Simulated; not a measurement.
The end point of a relaxation of a hypothetical polymorph of MgB2, not the known AlB2-type phase. Space group P6/mmm (No. 191). Level of theory: PBEsol (plane waves to 420 eV, PAW, scalar-relativistic).

```cif
data_B4Mg2
_chemical_formula_sum 'B4 Mg2'
_space_group_name_H-M_alt 'P6/mmm'
_space_group_IT_number 191
_space_group_name_Hall '-P 6 2'
_cell_length_a 3.08780
_cell_length_b 3.08780
_cell_length_c 8.01356
_cell_angle_alpha 90.000
_cell_angle_beta 90.000
_cell_angle_gamma 120.000
loop_
_atom_site_label
_atom_site_type_symbol
_atom_site_symmetry_multiplicity
_atom_site_Wyckoff_symbol
_atom_site_fract_x
_atom_site_fract_y
_atom_site_fract_z
_atom_site_occupancy
B1 B 4 h 0.33333 0.66667 0.11821 1
Mg1 Mg 2 e 0.00000 0.00000 0.31759 1
```

```json
{
  "volume_per_atom": "11.03 Å³",
  "band_gap": "zero (metallic)",
  "Density of states at the Fermi level": "about 0.31 states/eV/atom (0.05 eV Fermi–Dirac broadening, 17×17×6 k-mesh)",
  "shortest_distances": "B–B 1.78 Å; B–Mg 2.39 Å; Mg–Mg 2.92 Å",
  "k-mesh": "17×17×6"
}
```

Band energies at high-symmetry points (eV from the Fermi level; labels of this space group; no spin-orbit coupling), from −5 eV up to 3.2 eV:

```
point                                 energies
-----  ---------------------------------------
Γ            -3.26 -1.02 -1.02 -1.02 1.38 1.38
M       -3.68 -3.50 -1.63 -1.03 1.19 1.30 2.67
K             -4.16 -2.18 -2.18 1.57 2.72 2.72
A        -4.68 -1.02 -1.02 1.38 1.38 1.88 2.61
L      -3.50 -3.43 -1.03 -1.00 -0.01 0.12 3.12
H             -4.20 -1.95 -1.95 1.43 1.43 1.85
```

No spin polarisation in the result.

The run could not lose the symmetry of its start.

The first start was generated by placing the elements on the sites of a structure type. The measured structure of MgB2 has the same space group, P6/mmm (No. 191), but other sites: there single flat boron layers alternate with single magnesium layers, while here both come in pairs.
